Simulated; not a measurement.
An input:

Input:
```yaml
crystal:
  lattice:
    - [5.0426506805, 0.0, 0.0]
    - [-2.5213253403, 4.3670635918, 0.0]
    - [0.0, 0.0, 3.1489677427]
  atoms:
    - { symbol: Zr, position: [0.0, 0.0, 0.0] }
    - { symbol: Zr, position: [0.6666666667, 0.3333333333, 0.5] }
    - { symbol: Zr, position: [0.3333333333, 0.6666666667, 0.5] }
kpoints:
  mp_grid: { grid: [9, 9, 13] }
  band_path:
    path:
      - [[0.0, 0.0, 0.0], [0.5, 0.0, 0.0], [0.3333333333, 0.3333333333, 0.0], [0.0, 0.0, 0.0], [0.0, 0.0, 0.5], [0.5, 0.0, 0.5], [0.3333333333, 0.3333333333, 0.5], [0.0, 0.0, 0.5]]  # Γ-M-K-Γ-A-L-H-A
      - [[0.5, 0.0, 0.5], [0.5, 0.0, 0.0]]  # L-M
      - [[0.3333333333, 0.3333333333, 0.5], [0.3333333333, 0.3333333333, 0.0]]  # H-K
    npoints: 12
basis: { xc_grid: 2 }
hamiltonian:
  xc: pbe
  pseudopotentials: { paw: { folder: ./paw }, kind: paw }
scf:
  n_extra_bands: 8
  convergence: { dr2_threshold: 0.0000000001 }
  occupations: { method: gaussian, width: 0.1 }
checkpoint: { write: metal.run }
output:
  forces: true
  stress: true
  eigenvalues: true
  cutoff_correction: 700 eV
  dos:
    e_range: [-15.0, 12.0]
    de: 0.05
    nscf_kmesh: { grid: [14, 14, 20] }
    projected: { site_lists: { cell: [Zr] } }
```

Problem. How many symmetry operations and irreducible k-points will the run report?

Solution. 24 operations, 84 of 1053 k-points.

Problem. With a cutoff of 420 eV, how many plane waves at Γ?

Solution. 1349.

It took very roughly 23 core-seconds on shared server cores.

Space group P6/mmm. This is a known high-pressure phase of the composition, computed here at zero pressure and temperature. The PBE relaxation kept the symmetry of its start; its stability against distortions is not shown here. No spin polarisation was allowed.

Potentials: the earlier of the program's two PAW sets.

The program is a plane-wave DFT code.
